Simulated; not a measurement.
Na2CrO4 in space group Cmcm (No. 63; Pearson symbol oS28) under volume change, the unnamed program at the r²SCAN level (PAW), shape and atoms relaxed at each volume.

```json
[
 {"V (Å³/atom)": "12.306", "E − E(relaxed) (meV/atom)": "18.1", "P (GPa)": "5.22", "gap on the k-mesh (eV)": "3.10"},
 {"V (Å³/atom)": "12.712", "E − E(relaxed) (meV/atom)": "7.5", "P (GPa)": "3.16", "gap on the k-mesh (eV)": "3.11"},
 {"V (Å³/atom)": "13.118", "E − E(relaxed) (meV/atom)": "1.8", "P (GPa)": "1.44", "gap on the k-mesh (eV)": "3.11"},
 {"V (Å³/atom)": "13.524", "E − E(relaxed) (meV/atom)": "0.0", "P (GPa)": "0.00", "gap on the k-mesh (eV)": "3.12"},
 {"V (Å³/atom)": "13.929", "E − E(relaxed) (meV/atom)": "1.6", "P (GPa)": "-1.19", "gap on the k-mesh (eV)": "3.12"},
 {"V (Å³/atom)": "14.335", "E − E(relaxed) (meV/atom)": "5.9", "P (GPa)": "-2.18", "gap on the k-mesh (eV)": "3.13"},
 {"V (Å³/atom)": "14.741", "E − E(relaxed) (meV/atom)": "12.4", "P (GPa)": "-2.99", "gap on the k-mesh (eV)": "3.13"}
]
```

Problem. What does a third-order Birch–Murnaghan fit give for V₀, B₀ and B′?

Solution. V₀ = 13.52 Å³/atom, B₀ = 43.4 GPa, B′ = 5.2.

Problem. How does the gap respond to pressure near equilibrium?

Solution. dE_g/d ln V ≈ 0.2 eV, so dE_g/dP = −(dE_g/d ln V)/B₀ ≈ -3.8 meV/GPa (for the gap sampled on this mesh).

The workflow started from a Materials Project entry (that database holds measured and hypothetical structures alike); the Crystallography Open Database files this formula in space group No. 63, but the cells were not matched. Its standing as an ambient phase is unchecked. The r²SCAN relaxation kept the symmetry of its start; its stability against distortions is not shown here. No spin polarisation was allowed. No Hubbard U is applied.

Potentials: the later of the program's two PAW sets.
